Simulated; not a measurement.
Clean, relaxed (100) surface of Li₃Au, space group Fm-3m (No. 225) (top face towards +c; atoms held fixed, by place in the list: 1, 2, 3, 4, 5, 6):

```
CELL_PARAMETERS angstrom
4.45209 0.00000 0.00000
0.00000 4.45209 0.00000
0.00000 0.00000 24.87026
ATOMIC_POSITIONS crystal
Li 0.50000 0.00000 0.34177
Li 0.00000 0.50000 0.34177
Li 0.00000 0.00000 0.40506
Au 0.50000 0.50000 0.40506
Li 0.00000 0.50000 0.46835
Li 0.50000 0.00000 0.46835
Li 0.50000 0.50000 0.53201
Au 0.00000 0.00000 0.52972
Li 0.50000 0.00000 0.59585
Li 0.00000 0.50000 0.59585
Li 0.00000 0.00000 0.67114
Au 0.50000 0.50000 0.65043
```

Level of theory: DFT PBE, scalar-relativistic, plane waves, PAW. Plane waves to 420 eV, a k mesh through Γ of 7×7×1 on the computed 12-atom cell and Gaussian smearing (0.10 eV); no spin polarisation. The cell repeats along c with a dipole correction in the vacuum.

CO is put at the bridge (Au-Li) at (0.75, 0.25) site, one adsorbate per 19.8 Å², and relaxed. The adsorption energy is E(slab + adsorbate) − E(slab) − E(free adsorbate, spin-polarised where open-shell). Heights count from the highest slab atom after relaxation. Bonded neighbours lie within 1.25 times the sum of covalent radii (1.35 for H) and, on that scale, within 12 % of the closest. With the adsorbate the cell is lengthened along c to keep the vacuum.

(1) How strongly does it bind, and where does its anchoring atom end?

(2) How high does its anchoring atom sit over the highest slab atom, and what is the shortest contact with the surface?

(3) The clean face has a work function of 3.25 eV. How does the adsorbate change it?

(4) Does the adsorbate stay in one piece?

Each end is the local minimum or symmetric point that its start leads to. The slab is only 7.9 Å thick, so the energies aren't converged with thickness.

Answers

(1) -0.39 eV; at (0.69, 0.31), 2 bonded neighbours (Au and Li).

(2) 1.41 Å; C–Li 2.15 Å.

(3) By +0.91 eV.

(4) Yes.

Wall-clock times, where recorded: PBE cell relaxation (4 atoms), 11 s on one thread of Arm Neoverse V2; PBE relaxation (5 runs, 2 to 14 atoms), 27 s to 8 min each on one thread (processor not recorded). The times give a sense of scale, and aren't a controlled comparison. Some hosts were shared, so the times are rough. The program was a development build.
